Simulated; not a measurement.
The relaxed structure here is a generated cell of CdO: the first start was made by placing the elements on the sites of a structure type, and the end was not matched to a known phase here, so it may be hypothetical. Known forms of CdO include space group No. 225.

A relaxed structure of CdO. Computed with PBEsol (plane waves to 420 eV, PAW, scalar-relativistic).

```xyz
2
Lattice="2.8816 0.0000 0.0000 0.0000 2.8816 0.0000 0.0000 0.0000 2.8816" Properties=species:S:1:pos:R:3 pbc="T T T"
Cd     0.0000     0.0000     0.0000
O      1.4408     1.4408     1.4408
```

Task: Find the space group and the Wyckoff positions (tolerance 0.01 Å).

Result: Space group Pm-3m (No. 221); a = b = c = 2.8816 Å, α = β = γ = 90.00°

| atom | site | symmetry | x | y | z |
|---|---|---|---|---|---|
| Cd | 1a | m-3m | 0.0000 | 0.0000 | 0.0000 |
| O | 1b | m-3m | 0.5000 | 0.5000 | 0.5000 |

This is the CsCl type.

Task: Give the shortest distances between elements (the closest pairs, up to four, under 3.6 Å).

Result: Cd–O 2.50 Å; Cd–Cd 2.88 Å; O–O 2.88 Å.

```yaml
volume_per_atom: 11.96 Å³
band_gap: no gap (metallic)
Density of states at the Fermi level: about 0.087 states/eV/atom (0.05 eV Fermi–Dirac broadening, 16×16×16 k-mesh)
```

No spin polarisation in the result.

The run could not lower the symmetry of its start; a shaken copy of this end point relaxes with PBEsol to Cmc2₁ (No. 36), 0.31 eV/atom lower.
